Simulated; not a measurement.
The relaxed structure here is a generated cell of Nb: the first start was made by placing the elements on the sites of a structure type, and the end was not matched to a known phase here, so it may be hypothetical. Known forms of Nb include space group No. 229.

The end point of a relaxation of Nb. Level of theory: r2SCAN (plane waves to 500 eV, PAW, scalar-relativistic).

```xyz
4
Lattice="2.8566 0.0000 0.0000 -1.4283 2.4739 0.0000 0.0000 0.0000 10.5036" Properties=species:S:1:pos:R:3 pbc="T T T"
Nb     0.0000     0.0000     0.0000
Nb     0.0000     0.0000     5.2518
Nb     0.0000     1.6493     2.6259
Nb     1.4283     0.8246     7.8777
```

Task: Find the space group and the Wyckoff positions (tolerance 0.01 Å).

Result: Space group P6₃/mmc (No. 194); a = 2.857 Å, b = 2.857 Å, c = 10.504 Å, α = 90.00°, β = 90.00°, γ = 120.00°

```tsv
atom	site	symmetry	x	y	z
Nb	2a	-3m.	0.0000	0.0000	0.0000
Nb	2c	-6m2	0.3333	0.6667	0.2500
```

This is the AFLOW prototype A_hP4_194_ac (A3', as in La).

Task: Give the shortest distances between elements (the closest pairs, up to four, under 3.6 Å).

Result: Nb–Nb 2.86 Å.

```json
{
 "volume_per_atom": "18.56 Å³",
 "density": "8.31 g/cm³",
 "band_gap": "no gap (metallic)",
 "Density of states at the Fermi level": "about 1.4 states/eV/atom (0.05 eV Fermi–Dirac broadening, 19×19×5 k-mesh)"
}
```

No spin polarisation in the result.

The run could not lower the symmetry of its start; a shaken copy of this end point relaxes with r2SCAN to R-3m (No. 166) at a tolerance of 0.01 Å, Im-3m (No. 229) at 0.1 Å, 0.30 eV/atom lower.
